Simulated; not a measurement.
**Relaxing a structure of GaCo**

The start is a generated trial cell of GaCo in the AFLOW prototype AB_tI8_141_a_b ("40", as in NbP). The structure is fully relaxed (lattice and positions, P = 0) with PBE (plane waves to 420 eV, PAW, scalar-relativistic). The first steps use a coarse 15×15×15 k-mesh.

Input geometry:
```yaml
crystal:
  lattice:
    - [-1.54227, 1.54227, 5.27850]
    - [1.54227, -1.54227, 5.27850]
    - [1.54227, 1.54227, -5.27850]
  atoms:
    - { symbol: Co, position: [0.75000, 0.25000, 0.50000] }
    - { symbol: Co, position: [0.00000, 0.00000, 0.00000] }
    - { symbol: Ga, position: [0.50000, 0.50000, 0.00000] }
    - { symbol: Ga, position: [0.25000, 0.75000, 0.50000] }
```
Spin-polarised start, with parallel moments on Co.

- Initial pressure: +27.7 GPa (positive: the cell is compressed)
- Outcome: The space group stays I4₁/amd (No. 141) (the run could not lower it), with 4 atoms in the primitive magnetic cell
- Energy released: 0.58 eV/atom
- Volume change: -0.7 %, from 12.56 to 12.47 Å³/atom
- Shortest distances (start → end): The closest pairs of elements (up to four, under 3.6 Å), start → end: Co–Ga 2.18 → 2.49 Å; Co–Co 3.06 → 2.67 Å; Ga–Ga 3.06 → 2.67 Å
- Band gap at the end: zero (metallic)
- Moments at the end: net 0.43 μB/atom, ferromagnetic
- Optimiser moves: 11

Final values are on a 17×17×17 k-mesh of the relaxed cell. Spin state reached: ferromagnetic (net 0.43 μB/atom), from parallel starting moments; other spin orders were not run from this start.

The run could not lose the symmetry of its start: the end is stationary, and may be a saddle point rather than a minimum.

All atoms sit on sites fixed by symmetry, so only the cell could relax.

The relaxed structure here is a generated cell of GaCo: the first start was made by placing the elements on the sites of a structure type, and the end was not matched to a known phase here, so it may be hypothetical.
